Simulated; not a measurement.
ZnGeP₂:
```xyz
8
Lattice="-2.7234 2.7234 5.3653 2.7234 -2.7234 5.3653 2.7234 2.7234 -5.3653" Properties=species:S:1:pos:R:3 pbc="T T T"
Ge     0.0000     0.0000     5.3653
Ge     2.7234     0.0000     2.6826
Zn     0.0000     0.0000     0.0000
Zn     0.0000     2.7234     2.6826
P      1.3845     1.3617     1.3413
P      1.3617     4.0623    -1.3413
P      1.3389     1.3617     6.7066
P      1.3617    -1.3389     4.0240
```

Plane-wave PAW r²SCAN gives a gap of 1.43 eV without spin–orbit coupling, maximum at Γ, minimum on the M–S line, 36 % of the way from M.

Q: What happens when spin–orbit coupling is switched on?

A: The gap shrinks by 0.01 eV, to 1.42 eV; maximum at Γ, minimum on the M–S line, 36 % of the way from M.

Space group I-42d (chalcopyrite). Symmetry was held in the r²SCAN relaxation; of distortions, only those at the zone centre were tested.

Potentials: the later of the program's two PAW sets.
